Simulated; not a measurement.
Problem. Each is relaxed and computed with DFT-r²SCAN with PAW potentials. Which is the only one with a gap?
A) Ta3As, P4_2/n (Ta on 8g, Ta on 8g, Ta on 8g, As on 8g)
B) TaAs, I4_1md (Ta on 4a, As on 4a)
C) GaAs, P4/mmm (Ga on 1b, As on 1a)
D) As2O3, P2_1/c (Pearson symbol mP20)

Solution. D, As2O3, P2_1/c (Pearson symbol mP20). As2O3: gap 4.35 eV (indirect); TaAs: metal; GaAs: metal; Ta3As: metal. Not the usual ambient phase: GaAs, P4/mmm (Ga on 1b, As on 1a). Standing as an ambient phase not checked: As2O3, P2_1/c (Pearson symbol mP20); Ta3As, P4_2/n (Ta on 8g, Ta on 8g, Ta on 8g, As on 8g). Weakly bound layers, chains or molecules computed without a dispersion correction, so cells and soft constants are ill determined: As2O3, P2_1/c (Pearson symbol mP20). All cells were relaxed under the symmetry of their starts (and spin orders); stability against distortions was not tested throughout. Rows with no word on spin ran without spin polarisation. Scalar-relativistic: spin–orbit coupling is off unless named, which matters more the heavier the elements.

Potentials: the earlier of the program's two PAW sets. The files were generated under PBE; for other functionals the program regenerates the frozen cores, and for LDA and PBEsol the local potential too.
